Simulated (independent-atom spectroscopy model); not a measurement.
**Ion backscattering of NaSm₂IrO₆**

Material: NaSm₂IrO₆, density 7.794 g/cm³ (from a DFT-relaxed cell). Simulated ion backscattering from a thin film (Rutherford cross sections with L'Ecuyer screening, mean atomic weights, no energy loss or resonances); ideal resolution, and atoms about as light as the ion give no peak.

Conditions: 2 MeV ⁷Li ions, scattering angle 165°.

| energy (keV) | assignment | relative intensity | kinematic factor | cross section (b/sr) |
| --- | --- | --- | --- | --- |
| 314 | O | 3.4 | 0.1570 | 0.127 |
| 579 | Na | 1.3 | 0.2894 | 0.301 |
| 1665 | Sm | 100.0 | 0.8323 | 11.3 |
| 1733 | Ir | 76.8 | 0.8663 | 17.4 |

Problem. How do the shares of the listed intensity compare with the atomic fractions?

Solution. Sm: 55.1 % of the intensity, 20.0 % of the atoms; Ir: 42.3 % of the intensity, 10.0 % of the atoms; O: 1.9 % of the intensity, 60.0 % of the atoms; Na: 0.7 % of the intensity, 10.0 % of the atoms. The Rutherford cross section grows roughly as Z².
